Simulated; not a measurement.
Ti:
```cif
data_Ti2
_chemical_formula_sum 'Ti2'
_space_group_name_H-M_alt 'P 1'
_space_group_IT_number 1
_cell_length_a 2.90168
_cell_length_b 2.90168
_cell_length_c 4.58520
_cell_angle_alpha 90.000
_cell_angle_beta 90.000
_cell_angle_gamma 120.000
loop_
_space_group_symop_operation_xyz
  'x, y, z'
loop_
_atom_site_label
_atom_site_type_symbol
_atom_site_fract_x
_atom_site_fract_y
_atom_site_fract_z
_atom_site_occupancy
Ti1 Ti 0.33333 0.66667 0.25000 1
Ti2 Ti 0.66667 0.33333 0.75000 1
```

Relaxed with PBEsol.

Q: Decompose the optical modes at the zone centre into irreducible representations, and say which are infrared and Raman allowed.

A: Point group 6/mmm: Γ_opt = B1g + E2g. Infrared: none. Raman: E2g.

Q: Assign frequencies (DFPT, plane-wave PAW PBEsol).

A: E2g 119, B1g 204 cm⁻¹.

Subscripts of B labels follow the axes of the standard setting.

Space group P6_3/mmc (hcp (Mg type)). Symmetry was held in the PBEsol relaxation; of distortions, only those at the zone centre were tested. No spin polarisation was allowed. As this level gives no gap, phonon frequencies hold no LO–TO term and depend on the k-mesh and smearing (Fermi–Dirac, 0.1 eV here).

Potentials: the earlier of the program's two PAW sets. The files were generated under PBE; for other functionals the program regenerates the frozen cores, and for LDA and PBEsol the local potential too.
